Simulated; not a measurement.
## LaPt2, relaxation

The input file (plane waves):

```yaml
crystal:
  lattice:
    - [0.0, 4.268473, 0.0]
    - [4.268473, 0.0, 0.0]
    - [2.134236, 2.134236, -5.100174]
  atoms:
    - { symbol: Pt, position: [0.75, 0.25, 0.5] }
    - { symbol: Pt, position: [0.25, 0.75, 0.5] }
    - { symbol: La, position: [0.0, 0.0, 0.0] }
  symmetry: { tolerance: 0.0003 }
kpoints:
  mp_grid: { grid: [9, 9, 9], shift: [0, 0, 0] }
magnetization:
  spin_polarized: false
scf:
  occupations: { method: fermi_dirac }
  lower_state_search: "off"
hamiltonian:
  pseudopotentials: { kind: paw }
  xc: pbesol
basis:
  ecutwfc: 420
  fft_grid_basis: typed
relax:
  max_steps: 40
  cell: { p_target: 0.0 }
output:
  forces: true
  stress: true
  eigenvalues: true
  bader: true
  populations: true
  elf: true
  write_potential: true
  volumetric_format: npy
  dos:
    e_range: [-12, 8]
    de: 0.05
    projected: { site_lists: { La: [La], Pt: [Pt] } }
checkpoint:
  read: saved_state
```

Launch command:

```bash
dft run input.yaml --threads 2 --pin off --max-ram 2560MiB --backend cpu --events-out ev --progress --plain --runs-dir out
```

Origin of the cell: a known structure type with other elements, at an estimated volume, so it need not be a known compound.

The smearing width isn't typed, so it takes its default of 0.1 eV.

The saved state is a converged single point of the same cell.

Steps («new basis» is an SCF on plane waves selected anew at the same cell):

| step | ΔF (meV/atom) | max force component (eV/Å) | P (GPa) | volume (Å³) | SCF iterations | step was |
| --- | --- | --- | --- | --- | --- | --- |
| 1 | 0.0 | 0.000 | -18.20 | 92.92 | 6 | accepted |
| 2 | -388.4 | 0.000 | -14.72 | 82.03 | 7 | accepted |
| 3 | -624.5 | 0.000 | -5.94 | 71.89 | 7 | accepted |
| 4 | -649.6 | 0.000 | 1.73 | 67.12 | 6 | accepted |
| 5 | -652.1 | 0.000 | -0.16 | 68.12 | 5 | accepted |
| 6 | -652.2 | 0.000 | 0.00 | 68.03 | 4 | accepted |
| 7 | -651.1 | 0.000 | -0.01 | 68.03 | 6 | new basis |

Step 1, with forces in eV/Å:

```xyz
3
Lattice="0.000 4.268 0.000 4.268 0.000 0.000 2.134 2.134 -5.100" Properties=species:S:1:pos:R:3:forces:R:3 pbc="T T T" step=1
Pt    2.134    4.268   -2.550    0.000    0.000    0.000
Pt    4.268    2.134   -2.550    0.000    0.000    0.000
La    0.000    0.000    0.000    0.000    0.000    0.000
```

Step 2, with forces in eV/Å:

```xyz
3
Lattice="0.000 4.112 0.000 4.112 0.000 0.000 2.056 2.056 -4.852" Properties=species:S:1:pos:R:3:forces:R:3 pbc="T T T" step=2
Pt    2.056    4.112   -2.426    0.000    0.000    0.000
Pt    4.112    2.056   -2.426    0.000    0.000    0.000
La    0.000    0.000    0.000    0.000    0.000    0.000
```

Step 3, with forces in eV/Å:

```xyz
3
Lattice="0.000 3.952 0.000 3.952 0.000 0.000 1.976 1.976 -4.603" Properties=species:S:1:pos:R:3:forces:R:3 pbc="T T T" step=3
Pt    1.976    3.952   -2.302    0.000    0.000    0.000
Pt    3.952    1.976   -2.302    0.000    0.000    0.000
La    0.000    0.000    0.000    0.000    0.000    0.000
```

Step 4, with forces in eV/Å:

```xyz
3
Lattice="0.000 3.906 0.000 3.906 0.000 0.000 1.953 1.953 -4.399" Properties=species:S:1:pos:R:3:forces:R:3 pbc="T T T" step=4
Pt    1.953    3.906   -2.199    0.000    0.000    0.000
Pt    3.906    1.953   -2.199    0.000    0.000    0.000
La    0.000    0.000    0.000    0.000    0.000    0.000
```

Step 5, with forces in eV/Å:

```xyz
3
Lattice="0.000 3.905 0.000 3.905 0.000 0.000 1.953 1.953 -4.466" Properties=species:S:1:pos:R:3:forces:R:3 pbc="T T T" step=5
Pt    1.953    3.905   -2.233    0.000    0.000    0.000
Pt    3.905    1.953   -2.233    0.000    0.000    0.000
La    0.000    0.000    0.000    0.000    0.000    0.000
```

Step 7, with forces in eV/Å:

```xyz
3
Lattice="0.000 3.907 0.000 3.907 0.000 0.000 1.953 1.953 -4.458" Properties=species:S:1:pos:R:3:forces:R:3 pbc="T T T" step=7
Pt    1.953    3.907   -2.229    0.000    0.000    0.000
Pt    3.907    1.953   -2.229    0.000    0.000    0.000
La    0.000    0.000    0.000    0.000    0.000    0.000
```

| Property | Result |
| --- | --- |
| Free energy lowered by | 651.1 meV/atom |
| Volume change | -26.79 % |
| Final pressure | -0.01 GPa |
| Relaxation steps listed | 7 |
| Formation energy (elements under the same functional, gases as molecules, uncorrected) | -0.756 eV/atom |

Caveats: no moments, though an odd count or open d shells may carry them; no spin-orbit coupling, though heavy elements are present; the relaxation held the start's symmetry, so the end may be a saddle point.

Time: 45 s on 2 threads of Arm Neoverse V2, with other jobs on the host, peak memory 0.51 GiB, from a saved density.
